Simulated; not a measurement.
# Calculated with an electronic-structure code: Sr$_{2}$ZnIO$_{6}$, settings compared

Run with:

```bash
dft run input.yaml --threads 1 --pin off --max-ram 2560MiB --backend cpu --events-out ev --progress --plain --runs-dir out
```

Input:

```yaml
crystal:
  lattice:
    - [0.0, 6.024432, 0.0]
    - [6.024432, 0.0, 0.0]
    - [3.012216, 3.012216, -4.322613]
  atoms:
    - { symbol: I, position: [0.5, 0.5, 0.0] }
    - { symbol: O, position: [0.257, 0.257, 0.486] }
    - { symbol: O, position: [0.743, 0.743, 0.514] }
    - { symbol: O, position: [0.2238, 0.2934, 0.0] }
    - { symbol: O, position: [0.2934, 0.7762, 0.0] }
    - { symbol: O, position: [0.7762, 0.7066, 0.0] }
    - { symbol: O, position: [0.7066, 0.2238, 0.0] }
    - { symbol: Sr, position: [0.75, 0.25, 0.5] }
    - { symbol: Sr, position: [0.25, 0.75, 0.5] }
    - { symbol: Zn, position: [0.0, 0.0, 0.0] }
  symmetry: { tolerance: 0.0003 }
kpoints:
  mp_grid: { grid: [4, 4, 4], shift: [0, 0, 0] }
magnetization:
  spin_polarized: false
scf:
  occupations: { method: fermi_dirac }
hamiltonian:
  pseudopotentials: { kind: paw }
  xc: r2scan
basis:
  ecutwfc: 500
output:
  forces: true
  stress: true
  eigenvalues: true
```

Origin of the cell: a known structure type with other elements, at an estimated volume, so it need not be a known compound.

The smearing width isn't typed, so it takes its default of 0.1 eV.

Output of this run (shortened):

```
SCF iter   1: F=—  HF=-21376.125657 eV  Δρ=1.01e-2  dr2=1.40e-1  dr2_τ=2.52e-1  defer=12
SCF iter   2: F=—  HF=-21376.271865 eV  Δρ=4.06e-3  dr2=1.33e-2  dr2_τ=2.95e-3  defer=54
SCF iter   3: F=—  HF=-21376.269606 eV  Δρ=2.60e-3  dr2=5.75e-3  dr2_τ=3.84e-4  defer=26
SCF iter   4: F=—  HF=-21376.268504 eV  Δρ=5.93e-4  dr2=6.19e-4  dr2_τ=8.04e-5  defer=26
SCF iter   5: F=—  HF=-21376.268340 eV  Δρ=2.46e-4  dr2=6.89e-5  dr2_τ=7.96e-6  defer=26
SCF iter   6: F=—  HF=-21376.268313 eV  Δρ=6.19e-5  dr2=7.53e-6  dr2_τ=6.83e-7  defer=15
SCF iter   7: F=—  HF=-21376.268313 eV  Δρ=2.56e-5  dr2=9.41e-7  dr2_τ=1.10e-7  defer=15
SCF iter   8: F=—  HF=-21376.268313 eV  Δρ=1.27e-5  dr2=2.37e-7  dr2_τ=2.98e-8  defer=15
SCF iter   9: F=-21376.268313 eV  HF=-21376.268313 eV  Δρ=3.66e-6  dr2=2.37e-8  dr2_τ=9.22e-10
SCF 1 converged in 9 iterations: F = -21376.268313 eV  dr2 = 2.37e-8
SCF converged after 9 iterations
Free energy (F): -21376.268313 eV
Harris-Foulkes:  -21376.268313 eV  (|F-HF|=5.66e-9)
Internal energy: -21376.215645 eV  (E = F + TS)
E sigma→0 (E₀):  -21376.241979 eV
Entropy (-TS):   -0.052668 eV (-5.267 meV/atom)
Fermi energy:    7.856009 eV
--- Per-component energies (eV) ---
  E_band       = -614.160365
  E_kinetic    = 1846.116609
  E_local      = -7099.861018  (includes V_loc(G=0)·N_el)
  E_nonlocal   = 1216.006300
  E_hartree    = 2835.159014
  E_xc         = -1006.722525
  E_vxc        = -1177.749052  (∫ρ·V_xc dr)
  E_paw        = -13078.579680  (= ΣΔE_a)
  E_vpaw       = -1141.420057  (= ΣTr[D̂ρ^β])
  E_aug_tail   = 0.006095  (compensation charges beyond the density's cutoff)
  E_vtau       = 72.422303  (kinetic-family band-sum trace: ∫τ·v_τ [+ j·A + Jᵃ·Aᵃ] dr)
  E_ewald      = -6087.747157
  E_core_change = -0.593284  (= ΣΔE_core)
  E_smearing   = -0.052668  (= −TS)
  Σ components = -21376.268313   (vs F -21376.268313, Δ=0.00e0)
--- Forces (eV/Å), atoms counted from 1 ---
  atom   1  I      0.000000    -0.000000     0.000000
[… 4 lines left out …]
  atom   6  O     -0.404926    -0.348498     0.000000
  atom   7  O      0.348498    -0.404926     0.000000
  atom   8  Sr     0.000000     0.000000     0.000000
  atom   9  Sr     0.000000     0.000000     0.000000
  atom  10  Zn     0.000000     0.000000     0.000000
  max |Σ_I F_I| component: 1.11e-16 eV/Å
--- Stress (GPa, compression-positive) ---
      -16.642556       0.000000       0.000000
       -0.000000     -16.642556       0.000000
        0.000000       0.000000     -17.883352
  P = ⅓ Tr σ = -17.0562 GPa (-170.562 kbar)
```

The same input was run again with these changes:

1. `basis.xc_grid` default → 4; `scf.mixing.algorithm` default → msr1; `scf.mixing.beta` default → 0.5
2. `scf.mixing.algorithm` default → msr1; `scf.mixing.beta` default → 0.2
3. `kpoints.mp_grid.grid` [4, 4, 4] → [1, 1, 1]
4. `total_charge` default → 1; `kpoints.mp_grid.shift` [0, 0, 0] → [0.5, 0.5, 0.5]

```csv
run,end,SCF iterations,P (GPa),max force component (eV/Å),moment (μB),ΔE(σ→0) (meV/atom)
base,converged,9,-17.06,0.698,–,0
1,converged,9,-17.06,0.698,–,0.00
2,converged,9,-17.06,0.698,–,0.00
3,converged,10,-4.31,1.705,–,583.18
4,converged,12,–,1.891,–,–
```

Energies are compared only where functional, datasets, charge and starting cell are the same.

Not properties of the system: run 3 (too coarse or loose: `kpoints.mp_grid.grid` = [1, 1, 1]).

Caveats of the base run: no moments, though an odd count or open d shells may carry them; no spin-orbit coupling, though heavy elements are present; the k mesh is coarse if the cell is a metal.

Run 4: charged cell with a uniform background, whose pressure depends on convention; the k mesh keeps only part of the crystal's symmetry.

Time of the base run: 18 s of wall time on 1 CPU thread(s) of a shared host, from the program's own first density.
